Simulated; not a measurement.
Ca3SnO (anti-perovskite), relaxed with PBE (plane waves, PAW): a = b = c = 4.8441 Å, α = β = γ = 90.00°.

| Property | Result |
|---|---|
| gap (eV) | none |
| ΔH_f (eV/atom) | -1.62 |

Task: The same phase is relaxed and computed with r²SCAN in the same code. What are the cell and these values now?

Result: a = 4.8174 Å, b = 4.8174 Å, c = 4.8174 Å, α = 90.00°, β = 90.00°, γ = 90.00°.

- gap (eV) = 0.14
- ΔH_f (eV/atom) = -1.80

Standing as an ambient phase not checked: Ca3SnO, anti-perovskite. All cells were relaxed under the symmetry of their starts (and spin orders); stability against distortions was not tested throughout. Scalar-relativistic: spin–orbit coupling is off unless named, which matters more the heavier the elements.

Potentials: the later of the program's two PAW sets.

The program is a plane-wave DFT code.

Formation energies count from the lowest solids of the elements computed at the same level, not from gases.
